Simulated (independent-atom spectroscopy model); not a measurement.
**X-ray reflectivity of AlN / LiF / Ga₂O₃ / GaN**

Calculated: specular X-ray reflectivity by Parratt recursion with Névot-Croce roughness and Henke factors; no beam divergence or background; θ is the grazing angle of incidence, not 2θ. Photon energy 10000 eV; layers from the top.

```csv
layer,density (g/cm³),thickness (nm),roughness of its top (nm)
AlN,2.9,8.18,0.94
LiF,2.31,19.5,0.61
Ga₂O₃,5.16,26.5,0.81
GaN,6.15,substrate,0.38
```

```
θ (°)  log₁₀ R
 0.06     0.00
 0.07     0.00
 0.08     0.00
 0.09     0.00
  0.1     0.00
 0.11    -0.01
 0.12    -0.01
 0.13    -0.01
 0.14    -0.01
 0.15    -0.01
 0.16    -0.01
 0.17    -0.01
 0.18    -0.02
 0.19    -0.05
  0.2    -0.13
 0.21    -0.04
 0.22    -0.03
 0.23    -0.04
 0.24    -0.07
 0.25    -0.25
 0.26    -0.56
 0.27    -1.11
 0.28    -0.88
 0.29    -0.82
  0.3    -0.97
 0.31    -1.24
 0.32    -1.38
 0.33    -1.36
 0.34    -1.42
 0.35    -1.65
 0.36    -2.17
 0.37    -3.12
 0.38    -2.53
 0.39    -2.20
  0.4    -2.16
 0.41    -2.26
 0.42    -2.32
 0.43    -2.26
 0.44    -2.21
 0.45    -2.26
 0.46    -2.46
 0.47    -2.83
 0.48    -3.27
 0.49    -3.14
  0.5    -2.89
 0.51    -2.82
 0.52    -2.87
 0.53    -2.91
 0.54    -2.85
 0.55    -2.77
```

The reflectivity stays below one half from 0.26° on. Away from its ends the grid shows 6 minima deeper than 0.02 in log₁₀ R, and log₁₀ R is -2.8 at 0.55°.
